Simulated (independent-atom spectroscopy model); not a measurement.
Calculated: angle-resolved photoelectron peak ratio of a uniform film on a substrate, with effective attenuation lengths from TPP-2M inelastic mean free paths (nominal band gaps) corrected for elastic scattering by the single-scattering albedo, Dirac-Hartree-Slater cross sections, magic-angle geometry in the dipole approximation. Angles are from the surface normal. Film TiN (4.96 g/cm³) on GaAs (5.32 g/cm³), photon energy 1486.7 eV, peaks Ti 2p3/2 (film) and Ga 2p3/2 (substrate).

Attenuation lengths: 1.68 nm for the film peak in the film, 0.717 nm for the substrate peak in the film and 0.826 nm in the substrate.

Problem. The model is R = R∞·[1 − exp(−d/(L_f cos θ))]/exp(−d/(L_s cos θ)), with L_f and L_s the lengths of the film and substrate peaks in the film, and R∞ = 1.059 the ratio of the two bulk signals. How thick is the film?

| emission angle (°) | film/substrate ratio |
| --- | --- |
| 0 | 1.68 |
| 10 | 1.74 |
| 20 | 1.92 |
| 30 | 2.29 |
| 40 | 3.04 |
| 45 | 3.70 |
| 50 | 4.74 |
| 55 | 6.49 |

Solution. d = 0.94 nm. At normal emission 1 − exp(−d/L_f) = 0.429 and exp(−d/L_s) = 0.269, which gives R ≈ 1.68.
